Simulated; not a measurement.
Data:

InP (wurtzite, P6_3mc), a = 4.149 Å, b = 4.149 Å, c = 6.809 Å, α = 90.00°, β = 90.00°, γ = 120.00°.

This is the PBEsol-relaxed structure.

Question: All from PBEsol (plane waves, PAW), unless another level is named. Predict the gap with spin–orbit coupling.

Answer: 0.61 eV.

Question: And the formation energy from the elements (no fitted shifts)?

Answer: -0.21 eV/atom.

Question: And the weight of the conduction-edge state by species (Voronoi cells)?

Answer: In 54 %, P 46 %.

The first step of the workflow began from a Materials Project structure, measured or hypothetical; the Crystallography Open Database copy checked does not list it. It is not the phase usual at ambient conditions (space group No. 216). The cell was relaxed with PBEsol under the symmetry of its start; whether a distortion lowers the energy is not shown. The references are the lowest solids computed at this level, not always the standard phases. Scalar-relativistic: spin–orbit coupling is off unless named, which matters more the heavier the elements.

Potentials: the later of the program's two PAW sets.
